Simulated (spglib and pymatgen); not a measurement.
ZnS: one structure

An unreduced description of a crystal follows.

```
CELL_PARAMETERS angstrom
    -28.53055   -11.75043    -4.74806
     43.16489    15.21542     9.34232
     13.56943     7.01711     3.72932
ATOMIC_POSITIONS crystal
  S  0.05532 0.45875 0.35326
  S  0.05532 0.19205 0.35326
  S  0.05532 0.92532 0.35326
  S  0.05532 0.05862 0.35326
  S  0.05532 0.65869 0.35326
  Zn 0.05532 0.40865 0.35326
  Zn 0.05532 0.00872 0.35326
  Zn 0.05532 0.60869 0.35326
  Zn 0.05532 0.14205 0.35326
  Zn 0.05532 0.87532 0.35326
```

Find the space group, the conventional cell and the occupied Wyckoff positions.

Trigonal, point group 3m, Pearson symbol hR10; the primitive cell holds 10 atoms. Sites, in one of the equivalent choices of origin:

Space group R3m, hexagonal axes (No. 160); a = 3.808 Å, b = 3.808 Å, c = 46.712 Å, α = 90.00°, β = 90.00°, γ = 120.00°

```csv
atom,site,symmetry,x,y,z
Zn,3a,3m,0.0000,0.0000,0.7334
Zn,3a,3m,0.0000,0.0000,0.1333
Zn,3a,3m,0.0000,0.0000,0.5334
Zn,3a,3m,0.0000,0.0000,0.2667
Zn,3a,3m,0.0000,0.0000,0.0000
S,3a,3m,0.0000,0.0000,0.6833
S,3a,3m,0.0000,0.0000,0.0834
S,3a,3m,0.0000,0.0000,0.4834
S,3a,3m,0.0000,0.0000,0.2167
S,3a,3m,0.0000,0.0000,0.9500
```

Coordinates from mp-13456 of the Materials Project (computed, not measured). Worked out with spglib and pymatgen to 0.01 Å.
